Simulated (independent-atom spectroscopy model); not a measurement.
Electron backscattering and penetration of CeCuGe₂

Material: CeCuGe₂, density 7.422 g/cm³ (from a DFT-relaxed cell). Monte Carlo simulation with 6000 electron tracks, free-atom Dirac elastic cross sections and the Joy-Luo stopping power; no straggling, secondaries or channelling.

Beam tilt 45° from the normal.

| beam (keV) | backscatter coefficient | mean exit energy / beam energy | depth holding 99 % of tracks (nm) | median deposition depth (nm) | radius holding 90 % of exits (nm) |
| --- | --- | --- | --- | --- | --- |
| 2 | 0.44 | 0.72 | 37 | 9.1 | 19 |
| 7 | 0.45 | 0.75 | 220 | 60 | 130 |
| 15 | 0.47 | 0.77 | 740 | 210 | 430 |

Run: 0.59 s of CPU time on 1 thread of Intel(R) Xeon(R) Processor @ 2.60GHz (shared host), peak memory 0.87 GiB.
